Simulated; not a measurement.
## PaBr₃O: reading a single point

```
CELL_PARAMETERS angstrom
0.00000 3.86293 0.00000
8.43786 -1.93146 0.00000
3.73948 0.00000 -8.53093
ATOMIC_POSITIONS crystal
O 0.73100 0.46200 0.57900
O 0.26900 0.53800 0.42100
Pa 0.19600 0.39200 0.68490
Pa 0.80400 0.60800 0.31510
Br 0.33000 0.66000 0.75050
Br 0.67000 0.34000 0.24950
Br 0.61690 0.23380 0.93410
Br 0.38310 0.76620 0.06590
Br 0.04790 0.09580 0.64970
Br 0.95210 0.90420 0.35030
```

Single point with r2SCAN, no spin polarisation. Cutoff 500 eV, PAW datasets, 7×7×3 Γ-centred k mesh, fermi-dirac filling (width 0.1 eV).

Q: Is the cell too large or too small?

A: The pressure is 5.6 GPa (compression positive), so with the atoms held at these fractions the cell would first expand; the forces are large, so a full relaxation may end otherwise. The principal stresses 3.4, 6.6, 6.8 GPa differ, so its shape would change too.

Q: What is the character of the valence top and the conduction bottom?

A: Within 0.7 eV of the edges, the states project mainly on Br p (87 %) below the gap and on Pa f (90 %) above it.

Q: Is there a gap, and of what kind?

A: The gap is 2.12 eV, indirect (the least direct gap found is 2.12 eV). A semilocal functional usually gives too small a gap.

Q: Give the Bader charges.

A: Bader charges in e: Pa +2.67, Br -0.54 to -0.45, O -1.19. In the mean Pa gives up most and O takes most.

Q: What do density and ELF say about some of the short contacts?

A: O–Pa at 2.14 Å: least valence density 0.86 e/Å³ and ELF 0.37 there. O–O at 2.36 Å: least valence density 0.27 e/Å³ and ELF 0.09 there, a closed-shell (ionic or weak) contact. Br–Pa at 2.57 Å: least valence density 0.65 e/Å³ and ELF 0.43 there. These are pseudo-fields; inside the PAW spheres they differ from the all-electron ones.

Origin: a database entry at a rescaled volume.

Cost: the run behind this (10 atoms in its input) took 5.6 min (wall time) on one thread (processor not recorded). The program was a development build.
